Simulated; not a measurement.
AlGaN2 in space group P3m1 (No. 156; Pearson symbol hP8) at seven volumes, the unnamed program at the PBEsol level (PAW), shape and atoms relaxed at each. One row is withheld.

```csv
V (Å³/atom),P (GPa),gap on the k-mesh (eV)
9.938,22.32,3.35
10.265,13.71,3.13
10.593,6.33,2.92
10.921,0.00,2.71
11.248,-5.43,2.51
11.576,?,?
11.904,-14.05,2.13
```

Fit the shown pressures and predict the withheld one.

Third-order Birch–Murnaghan: P = (3/2)B₀(x^(7/2) − x^(5/2))[1 + (3/4)(B′ − 4)(x − 1)] with x = (V₀/V)^(2/3). Least squares on the six rows gives V₀ = 10.921 Å³/atom, B₀ = 194.8 GPa, B′ = 4.13. At V = 11.576, x = 0.9619 and P = -10.06 GPa. The run itself gave -10.07 GPa.

Do the same for the gap.

A parabola in y = ln(V/V₀) gives E_g = 2.71 + (-6.8)y + (0)y² eV; at y = 0.0582 that is 2.32 eV. The run gave 2.31 eV.

The start of the workflow was typed in or built on a structure type; the Crystallography Open Database copy checked does not list it. Whether it is the stable phase at ambient conditions was not checked. The cell was relaxed with PBEsol under the symmetry of its start; its stability against distortions is not shown here. Scalar-relativistic: spin–orbit coupling is off unless named, which matters more the heavier the elements.

Potentials: the earlier of the program's two PAW sets. The files were generated under PBE; for other functionals the program regenerates the frozen cores, and for LDA and PBEsol the local potential too.
